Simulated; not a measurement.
Consider the following.

ZnF₂:
```cif
data_F4Zn2
_chemical_formula_sum 'Zn2 F4'
_space_group_name_H-M_alt 'P 1'
_space_group_IT_number 1
_cell_length_a 4.74054
_cell_length_b 4.74054
_cell_length_c 3.14223
_cell_angle_alpha 90.000
_cell_angle_beta 90.000
_cell_angle_gamma 90.000
loop_
_space_group_symop_operation_xyz
  'x, y, z'
loop_
_atom_site_label
_atom_site_type_symbol
_atom_site_fract_x
_atom_site_fract_y
_atom_site_fract_z
_atom_site_occupancy
Zn1 Zn 0.00000 0.00000 0.00000 1
Zn2 Zn 0.50000 0.50000 0.50000 1
F1 F 0.30408 0.30408 0.00000 1
F2 F 0.19592 0.80408 0.50000 1
F3 F 0.69592 0.69592 0.00000 1
F4 F 0.80408 0.19592 0.50000 1
```

This is the HSE06-relaxed structure.

Q: All from DFT-HSE06 with PAW potentials, unless another level is named. Estimate the smallest direct gap on the standard path.

A: 6.15 eV.

Q: What about the band gap?

A: 6.10 eV (indirect).

Q: Next, the conduction-band minimum?

A: at Γ.

Q: Next, the valence-band maximum?

A: at R.

Space group P4_2/mnm (rutile). The HSE06 relaxation kept the symmetry of its start. The hybrid was solved on a coarse mesh, the path and, where they were found, the r²SCAN edge points; its band edges are the extreme levels among these.

Potentials: the later of the program's two PAW sets.
